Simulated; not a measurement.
Monolayer Nb₂OSTe (V2Se2O-type, P4mm in the vacuum cell, 5 atoms) is relaxed with DFT-PBE with PAW potentials. What in-plane lattice and thickness result?

a = 4.090 Å; 3.63 Å between the outermost nuclei.

Electronic character: metallic. Work function: 4.19 eV on the Te side, 5.15 eV on the S side. Step of the vacuum level across the layer: 0.96 eV. Gap with spin–orbit coupling: none. Highest zone-centre frequency: 60.7 meV. Dynamical stability at Γ: no clearly imaginary mode.

The layer was typed in or built on a layer type; whether it exists free-standing was not checked. The PBE relaxation kept the symmetry of its start. The workflow began spin-polarised and lost its moments. Scalar-relativistic: spin–orbit coupling is off unless named, which matters more the heavier the elements.

Potentials: the later of the program's two PAW sets.
